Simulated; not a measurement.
Given:

TaTe:
```
CELL_PARAMETERS angstrom
      3.41913     0.00000     0.00000
      0.00000     3.41913     0.00000
      0.00000     0.00000     3.41913
ATOMIC_POSITIONS crystal
  Ta 0.00000 0.00000 0.00000
  Te 0.50000 0.50000 0.50000
```

This is the PBE-relaxed structure.

Q: All from DFT-PBE with PAW potentials, unless another level is named. Give the electronic character.

A: metallic (no gap).

Q: Predict the formation energy from the elements (no fitted shifts).

A: 0.21 eV/atom.

Q: What about the density of states at the Fermi level?

A: 1.2 states/eV per atom (mean over ±0.08 eV).

Space group Pm-3m (CsCl type). The start of the workflow was typed in or built on a structure type; neither database checked (COD, Materials Project) lists it. Whether it is the stable phase at ambient conditions was not checked. The cell was relaxed with PBE under the symmetry of its start; whether a distortion lowers the energy is not shown. The run is not spin-polarised. Its formation energy is positive at this level, so the cell may be metastable or incomplete. With an odd number of electrons in the cell and no spin polarisation, the count alone makes it a metal. The references are the lowest solids computed at this level, not always the standard phases. Scalar-relativistic: spin–orbit coupling is off unless named, which matters more the heavier the elements.

Potentials: the earlier of the program's two PAW sets.
